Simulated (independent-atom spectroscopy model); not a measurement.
Electron-excited X-ray lines of Li₆CaCeO₆

Material: Li₆CaCeO₆, density 3.296 g/cm³ (from a DFT-relaxed cell). Calculated thin-foil intensities (RBEB ionisation, xraylib yields and rates) for an ideal detector. Only a fixed set of main lines is modelled (Kα, Kβ; from Sc Lℓ, Lη, Lα, Lβ1-4,6,15, Lγ1-3; from Gd Mα and Mβ, which are rough), and Siegbahn partners within 80 eV are merged at their weighted mean. Lines under 0.5 % are left out.

Conditions: 200 keV beam, spectrum up to 40 keV.

```csv
energy (keV),assignment,relative intensity
0.525,"O Kα1,2",100.0
3.690,"Ca Kα1,2",32.7
4.013,"Ca Kβ1,3",4.1
4.289,Ce Lℓ,1.2
4.838,"Ce Lα1,2",30.6
5.263,Ce Lβ1,13.5
5.276,Ce Lβ4,2.1
5.363,Ce Lβ3,3.1
5.613,"Ce Lβ2,15",5.0
6.054,Ce Lγ1,2.2
6.335,"Ce Lγ2,3",1.2
34.279,Ce Kα2,1.9
34.720,Ce Kα1,3.5
39.258,Ce Kβ1,0.69
```

No peak is listed for Li: its lines are not excited, lie outside the range or fall under the cut.
